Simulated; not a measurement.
An unnamed-code run. Input:

Unnamed-code input:
```yaml
crystal:
  lattice:
    - [4.1008757696, 0.0, 0.0]
    - [0.0, 4.1008757696, 0.0]
    - [0.0, 0.0, 6.6914207184]
  atoms:
    - { symbol: Ag, position: [0.0, 0.0, 0.5] }
    - { symbol: I, position: [0.5, 0.0, 0.7740310143] }
    - { symbol: I, position: [0.0, 0.5, 0.2259689857] }
kpoints:
  mp_grid: { grid: [10, 10, 6] }
hamiltonian:
  xc: r2scan
  pseudopotentials: { kind: paw }
scf:
  occupations: { method: gaussian, width: 0.05 }
relax:
  f_tol: 0.01
  max_steps: 60
  cell: { stress_tol: 0.004 }
output: { eigenvalues: true }
```

Output (shortened):

```
Relaxation: its limit of steps is 60 (relax.max_steps)
Pseudopotentials: kind: paw
Pseudopotential: Ag, paw, valence charge 19
Pseudopotential: I, paw, valence charge 17
Functional definition: r2SCAN
Crystal: 3 atoms, lattice volume = 112.531 Å³
Basis set: ecut = 500 eV, 2889 PW (Γ), exchange–correlation on 120×120×200 points (64 copies of the dense FFT grid, shifted against one another)
Bands: 32, of which v1, the nominal top of the filled ones, is band 27 counted from 1 (26 counted from 0)
Symmetry: 8 space group operations
Space group: P-4m2 (ITA 115), of the structure as read, at distance tolerance 4.8e-5 Å
k-points: 84 of 600 (time reversal used)
PAW frozen core: Ag, regenerated for the run's functional
PAW frozen core: I, regenerated for the run's functional
Initial wavefunctions: pseudopotential atomic-orbital guess
Eigensolver: davidson
Functional: x = r2scan, c = r2scan; τ floored in thin density (d = 2e-4 eV/Å³)
all-band conjugate gradients solve this SCF's bands
SCF 1 converged in 7 iterations: F = -22660.219179 eV  dr2 = 7.28e-8
relax step   1: F+E_penalty+E_count = -22660.21917925 eV  Δ(F+E_penalty+E_count) = +0.000e0 eV  max|allowed force component| = 1.131e-2 eV/Å  Δτ_max = 0.0000 Å  P = -0.025 GPa  Ω = 112.531 Å³  (7 SCF iters, dr2 threshold 1.00e-7 eV, accepted)
density extrapolation: transplant  |δρ|_rms = 1.786e-2 e/Å³  SAD shift = 1.598e-2 e/Å³
Crystal: 3 atoms, lattice volume = 112.674 Å³
Basis set: ecut = 500 eV, 2897 PW (Γ), exchange–correlation on 120×120×200 points (64 copies of the dense FFT grid, shifted against one another)
Initial density: handed on by an earlier stage of this run
Initial wavefunctions: those handed on with the density
SCF 2 converged in 6 iterations: F = -22660.219240 eV  dr2 = 4.21e-9
relax step   2: F+E_penalty+E_count = -22660.21923997 eV  Δ(F+E_penalty+E_count) = -6.072e-5 eV  max|allowed force component| = 4.756e-3 eV/Å  Δτ_max = 0.0058 Å  P = +0.013 GPa  Ω = 112.674 Å³  energy of the carried Pulay correction = -2.671e-5 eV  (6 SCF …
density extrapolation: transplant  |δρ|_rms = 1.784e-2 e/Å³  SAD shift = 8.214e-3 e/Å³
Crystal: 3 atoms, lattice volume = 112.750 Å³
SCF 3 converged in 6 iterations: F = -22660.219301 eV  dr2 = 5.58e-9
relax step   3: F+E_penalty+E_count = -22660.21930112 eV  Δ(F+E_penalty+E_count) = -6.114e-5 eV  max|allowed force component| = 8.376e-3 eV/Å  Δτ_max = 0.0028 Å  P = +0.021 GPa  Ω = 112.750 Å³  energy of the carried Pulay correction = -4.084e-5 eV  (6 SCF …
density extrapolation: transplant  |δρ|_rms = 1.784e-2 e/Å³  SAD shift = 8.709e-2 e/Å³
Crystal: 3 atoms, lattice volume = 113.451 Å³
Basis set: ecut = 500 eV, 2929 PW (Γ), exchange–correlation on 120×120×200 points (64 copies of the dense FFT grid, shifted against one another)
SCF 4 converged in 8 iterations: F = -22660.219453 eV  dr2 = 4.68e-9
relax step   4: F+E_penalty+E_count = -22660.21945276 eV  Δ(F+E_penalty+E_count) = -1.516e-4 eV  max|allowed force component| = 3.529e-2 eV/Å  Δτ_max = 0.0286 Å  P = +0.092 GPa  Ω = 113.451 Å³  energy of the carried Pulay correction = -1.710e-4 eV  (8 SCF …
density extrapolation: transplant  |δρ|_rms = 1.787e-2 e/Å³  SAD shift = 3.626e-2 e/Å³
Crystal: 3 atoms, lattice volume = 113.183 Å³
Basis set: ecut = 500 eV, 2913 PW (Γ), exchange–correlation on 120×120×200 points (64 copies of the dense FFT grid, shifted against one another)
SCF 5 converged in 6 iterations: F = -22660.219733 eV  dr2 = 3.69e-8
relax step   5: F+E_penalty+E_count = -22660.21973288 eV  Δ(F+E_penalty+E_count) = -2.801e-4 eV  max|allowed force component| = 1.213e-2 eV/Å  Δτ_max = 0.0123 Å  P = +0.028 GPa  Ω = 113.183 Å³  energy of the carried Pulay correction = -1.213e-4 eV  (6 SCF …
density extrapolation: transplant  |δρ|_rms = 1.788e-2 e/Å³  SAD shift = 3.359e-3 e/Å³
Crystal: 3 atoms, lattice volume = 113.168 Å³
SCF 6 converged in 6 iterations: F = -22660.219784 eV  dr2 = 5.70e-9
relax step   6: F+E_penalty+E_count = -22660.21978418 eV  Δ(F+E_penalty+E_count) = -5.129e-5 eV  max|allowed force component| = 3.908e-3 eV/Å  Δτ_max = 0.0003 Å  P = +0.010 GPa  Ω = 113.168 Å³  energy of the carried Pulay correction = -1.186e-4 eV  (6 SCF …
density extrapolation: transplant  |δρ|_rms = 1.789e-2 e/Å³  SAD shift = 3.181e-3 e/Å³
Crystal: 3 atoms, lattice volume = 113.186 Å³
SCF 7 converged in 8 iterations: F = -22660.219789 eV  dr2 = 1.05e-10
relax step   7: F+E_penalty+E_count = -22660.21978910 eV  Δ(F+E_penalty+E_count) = -4.924e-6 eV  max|allowed force component| = 2.995e-5 eV/Å  Δτ_max = 0.0006 Å  P = +0.000 GPa  Ω = 113.186 Å³  energy of the carried Pulay correction = -1.218e-4 eV  (8 SCF …
Crystal: 3 atoms, lattice volume = 113.186 Å³
Basis set: ecut = 500 eV, 2913 PW (Γ), exchange–correlation on 120×120×216 points (64 copies of the dense FFT grid, shifted against one another)
Initial wavefunctions: pseudopotential atomic-orbital guess (no wavefunctions were taken with the density)
SCF 8 converged in 8 iterations: F = -22660.219990 eV  dr2 = 2.92e-14
relax step   8: F+E_penalty+E_count = -22660.21999038 eV  Δ(F+E_penalty+E_count) = -2.013e-4 eV  max|allowed force component| = 3.122e-5 eV/Å  Δτ_max = 0.0000 Å  P = +0.002 GPa  Ω = 113.186 Å³  stress off target by 7.54e-3 GPa  SCF on the basis re-selected at …
density extrapolation: transplant  |δρ|_rms = 1.790e-2 e/Å³  SAD shift = 6.571e-3 e/Å³
Crystal: 3 atoms, lattice volume = 113.246 Å³
SCF 9 converged in 8 iterations: F = -22660.219986 eV  dr2 = 7.17e-11
relax step   9: F+E_penalty+E_count = -22660.21998594 eV  Δ(F+E_penalty+E_count) = +4.437e-6 eV  max|allowed force component| = 3.755e-5 eV/Å  Δτ_max = 0.0020 Å  P = +0.000 GPa  Ω = 113.246 Å³  energy of the carried Pulay correction = -1.205e-5 eV  (8 SCF …
Crystal: 3 atoms, lattice volume = 113.246 Å³
SCF 10 converged in 8 iterations: F = -22660.219997 eV  dr2 = 2.09e-14
relax step  10: F+E_penalty+E_count = -22660.21999686 eV  Δ(F+E_penalty+E_count) = -1.092e-5 eV  max|allowed force component| = 3.978e-5 eV/Å  Δτ_max = 0.0000 Å  P = +0.001 GPa  Ω = 113.246 Å³  stress off target by 1.12e-3 GPa  SCF on the basis re-selected at …
SCF converged after 8 iterations
Stability not checked: this state was not tested for a lower state beside it, because too few of the mixer's solves of this state at the end of the SCF gave a …
Free energy (F): -22660.219997 eV
Harris-Foulkes:  -22660.219997 eV  (|F-HF|=3.64e-12)
Internal energy: -22660.216283 eV  (E = F + TS)
E sigma→0 (E₀):  -22660.218140 eV
Entropy (-TS):   -0.003713 eV (-1.238 meV/atom)
Fermi energy:    5.160504 eV
--- Per-component energies (eV) ---
  E_band       = -1255.403930
  E_kinetic    = 902.697543
  E_local      = -7994.472620  (includes V_loc(G=0)·N_el)
  E_nonlocal   = -99.345816
  E_hartree    = 3860.231805
  E_xc         = -417.596955
  E_vxc        = -538.816616  (∫ρ·V_xc dr)
  E_paw        = -13599.443588  (= ΣΔE_a)
  E_vpaw       = -1281.268740  (= ΣTr[D̂ρ^β])
  E_aug_tail   = 0.000000  (compensation charges beyond the density's cutoff)
  E_vtau       = 35.338699  (kinetic-family band-sum trace: ∫τ·v_τ [+ j·A + Jᵃ·Aᵃ] dr)
  E_ewald      = -5311.923448
  E_core_change = -0.363205  (= ΣΔE_core)
  E_smearing   = -0.003713  (= −TS)
  E_closure    =  0.000000  (closes the sum)
  Σ components = -22660.219997   (vs F -22660.219997, Δ=0.00e0)
--- Forces (eV/Å), atoms counted from 1 ---
  atom   1  Ag     0.00000000     0.00000000     0.00000000
  atom   2  I      0.00000000     0.00000000    -0.00003978
  atom   3  I      0.00000000     0.00000000     0.00003978
  max |Σ_I F_I| component: 1.23e-16 eV/Å
--- Stress (GPa, compression-positive) ---
        0.000237       0.000000       0.000000
        0.000000       0.000237       0.000000
        0.000000       0.000000       0.001116
  P = ⅓ Tr σ = 0.0005 GPa (0.005 kbar)
  The stress holds the Pulay correction. Without it, at fixed plane waves, as pw.x and ABINIT print it: P = -0.0293 GPa
  The stress includes an estimate of the error left by incomplete SCF convergence (largest component 0.0000 GPa).
--- Band table (eV; the first three rows and the last of 84) ---
  k-point 0: bands = ["-88.1591", "-50.8622", "-50.7560", "-50.7560", "-40.1106", "-40.1103", "-40.0943", "-40.0943", "-40.0726", "-40.0725", "-39.9955", "-39.9954", "-39.9936", "-39.9936", "-7.5094", "-7.0257", "1.1222", "1.1222", "1.1649", "1.3210", …
  k-point 1: bands = ["-88.1591", "-50.8622", "-50.7560", "-50.7560", "-40.1106", "-40.1103", "-40.0943", "-40.0943", "-40.0726", "-40.0725", "-39.9955", "-39.9955", "-39.9936", "-39.9936", "-7.4799", "-7.0612", "1.1131", "1.1174", "1.1174", "1.3737", …
  k-point 2: bands = ["-88.1591", "-50.8622", "-50.7560", "-50.7560", "-40.1106", "-40.1104", "-40.0943", "-40.0943", "-40.0726", "-40.0725", "-39.9955", "-39.9954", "-39.9936", "-39.9936", "-7.3976", "-7.1555", "1.0566", "1.1080", "1.1080", "1.4262", …
  k-point 83: bands = ["-88.1590", "-50.8621", "-50.7567", "-50.7567", "-40.1089", "-40.1089", "-40.0947", "-40.0944", "-40.0730", "-40.0730", "-39.9944", "-39.9944", "-39.9940", "-39.9937", "-6.7551", "-6.7551", "0.8552", "1.3598", "1.5259", "1.5259", …
  band table: 32 of 32 bands, residual norms ≤ 1.0e-3 eV
--- Relaxed structure (8 steps of the walk, 8 accepted, 2 SCFs on fresh bases) ---
  F+E_penalty+E_count = -22660.21999686 eV   max|allowed force component| = 3.978e-5 eV/Å   (the final SCF, on the basis selected at the relaxed cell)
to start a new deck from the relaxed geometry:
  cell:  # Å, volume = 113.2462 Å³
    - [4.054986771439246, 0.0, -7.15185034171338e-18]
    - [0.0, 4.054986771439246, 0.0]
    - [-1.1669712090816374e-17, 0.0, 6.887234442376844]
  atoms:
    - { symbol: Ag, position: [0.0, 0.0, 0.5] }
    - { symbol: I, position: [0.5, 0.0, 0.7699567897193245] }
    - { symbol: I, position: [-1.8451723016850226e-19, 0.5, 0.2300432102806755] }
```

Cost: very roughly 10 core-minutes on shared cores.

The workflow started from a Materials Project entry (that database holds measured and hypothetical structures alike); the Crystallography Open Database copy checked does not list it. Whether it is the stable phase at ambient conditions was not checked. Symmetry was held in the r²SCAN relaxation; its stability against distortions is not shown here. No spin polarisation was allowed. A crystal of weakly bound layers computed without a dispersion correction: the cell and the soft elastic constants depend strongly on that. Spin–orbit coupling is left out wherever it is not named.

Potentials: the later of the program's two PAW sets.

The unnamed code is a plane-wave DFT program.
